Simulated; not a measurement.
AgI: computed property card

AgI (rock salt, Fm-3m), a = 5.9852 Å, b = 5.9852 Å, c = 5.9852 Å, α = 90.00°, β = 90.00°, γ = 90.00°; the cell used has 2 atoms.

Space group Fm-3m (No. 225), rock salt; conventional cell a = b = c = 5.985 Å, α = β = γ = 90.00°.

Method: PBEsol (plane waves, PAW). Structure relaxed to zero pressure with the same functional. Other levels are named where they apply.

Cell and energy:

| Property | Result |
|---|---|
| Volume per atom | 26.80 Å³ |
| Density | 7.27 g/cm³ |
| Formation energy from the elements (no fitted shifts) | -144 meV/atom |

Electronic structure:

| Item | Result |
|---|---|
| Band gap | 0.38 eV (indirect) |
| Valence-band maximum | at L |
| Conduction-band minimum | at X (3 equivalent valleys) |
| Smallest direct gap on the standard path | 2.48 eV |
| Electron effective mass | 0.21, 0.21, 0.44 mₑ (principal values) |
| Electron effective mass with spin–orbit coupling | 0.21, 0.21, 0.45 mₑ (principal values) |
| Hole effective mass with spin–orbit coupling | 0.24, 0.24, 0.92 mₑ (principal values) |
| HSE06 gap on the PBEsol cell | 1.60 eV |
| Gap with spin–orbit coupling | 0.14 eV |

Mechanics:

| Property | Value |
|---|---|
| Bulk modulus (Birch–Murnaghan fit) | 47.0 GPa |
| Pressure derivative B′ | 5.4 |
| Elastic constants (relaxed ions, GPa) | C11 = 74.1, C12 = 33.5, C44 = 10.9 |
| Mechanical stability | stable (all eigenvalues of C positive) |
| Hill bulk and shear moduli | 47.0 and 14.0 GPa |
| Young's modulus | 38.2 GPa |
| Poisson's ratio | 0.36 |
| Debye temperature from the elastic constants | 156 K |

Dielectric response:

| Property | Value |
|---|---|
| Electronic dielectric constant ε∞ (DFPT) | 8.28 |
| Static dielectric constant ε0 (ions relaxed, cell fixed) | 17.9 |
| Born charges (a third of the trace) | Ag +1.65, I -1.65 e |

Phonons:

| Item | Result |
|---|---|
| Highest zone-centre frequency (without LO–TO term) | 67 cm⁻¹ |
| Zone-centre stability | no imaginary mode at Γ |
| Dynamical stability on the path | unstable, down to 19i cm⁻¹ |

This is a known high-pressure phase of the composition, computed here at zero pressure and temperature. The cell was relaxed with PBEsol under the symmetry of its start. No spin polarisation was allowed. The references are the lowest solids computed at this level, not always the standard phases. Spin–orbit coupling is left out wherever it is not named.

Potentials: the later of the program's two PAW sets.
